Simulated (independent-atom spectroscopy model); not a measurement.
Electron backscattering and penetration of Cu₂Bi₈Pb₃Se₃S₁₃

Material: Cu₂Bi₈Pb₃Se₃S₁₃, density 6.686 g/cm³ (from a DFT-relaxed cell). Monte Carlo simulation with 6000 electron tracks, free-atom Dirac elastic cross sections and the Joy-Luo stopping power; no straggling, secondaries or channelling.

Beam tilt 45° from the normal.

```
beam (keV)  backscatter coefficient  mean exit energy / beam energy  depth holding 99 % of tracks (nm)  median deposition depth (nm)  radius holding 90 % of exits (nm)
         2                     0.46                            0.73                                 50                            12                                 26
         3                     0.48                            0.74                                 84                            21                                 45
        50                     0.56                            0.80                               6100                          1600                               3300
```

Run: 1.0 s of CPU time on 1 thread of Intel(R) Xeon(R) Processor @ 2.60GHz (shared host), peak memory 0.87 GiB.
